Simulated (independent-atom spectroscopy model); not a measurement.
X-ray fluorescence of Th₃Tl₅

Material: Th₃Tl₅, density 12.295 g/cm³ (from a DFT-relaxed cell). Calculated with the Sherman equation for a thick sample under monochromatic light: primary fluorescence only, ideal detector. Only a fixed set of main lines is modelled (Kα, Kβ; from Sc Lℓ, Lη, Lα, Lβ1-4,6,15, Lγ1-3; from Gd Mα and Mβ, which are rough), and Siegbahn partners within 80 eV are merged at their weighted mean. Lines under 1 keV or 0.3 % are left out.

Conditions: 59.54 keV photons, incidence 60°, take-off 40° from the surface.

| energy (keV) | assignment | relative intensity | depth (μm) |
| --- | --- | --- | --- |
| 2.270 | Tl Mα1,2 | 1.8 | 0.48 |
| 2.362 | Tl Mβ | 1.1 | 0.52 |
| 2.996 | Th Mα1,2 | 1.8 | 0.33 |
| 3.147 | Th Mβ | 1.4 | 0.37 |
| 8.953 | Tl Lℓ | 3.4 | 2.7 |
| 10.172 | Tl Lα2 | 9.2 | 3.7 |
| 10.268 | Tl Lα1 | 82.9 | 3.8 |
| 10.994 | Tl Lη | 1.6 | 4.5 |
| 11.118 | Th Lℓ | 7.9 | 4.6 |
| 11.812 | Tl Lβ6 | 1.7 | 5.3 |
| 11.931 | Tl Lβ4 | 14.4 | 5.4 |
| 12.213 | Tl Lβ1 | 75.8 | 5.7 |
| 12.269 | Tl Lβ2,15 | 27.0 | 5.8 |
| 12.390 | Tl Lβ3 | 17.6 | 5.9 |
| 12.809 | Th Lα2 | 11.0 | 3.8 |
| 12.968 | Th Lα1 | 100.0 | 3.9 |
| 14.291 | Tl Lγ1 | 13.2 | 5.0 |
| 14.511 | Th Lη | 2.5 | 5.2 |
| 14.625 | Tl Lγ2 | 3.6 | 5.3 |
| 14.738 | Tl Lγ3 | 3.5 | 4.2 |
| 14.970 | Th Lβ6 | 1.9 | 4.4 |
| 15.619 | Th Lβ2,15 | 25.7 | 4.4 |
| 15.641 | Th Lβ4 | 12.3 | 4.4 |
| 16.202 | Th Lβ1 | 83.0 | 4.8 |
| 16.426 | Th Lβ3 | 10.2 | 4.0 |
| 18.980 | Th Lγ1 | 21.9 | 5.7 |
| 19.304 | Th Lγ2 | 4.4 | 5.9 |
| 19.505 | Th Lγ3 | 4.7 | 6.1 |

The depth is the 1/e sampling depth of each line in this geometry.
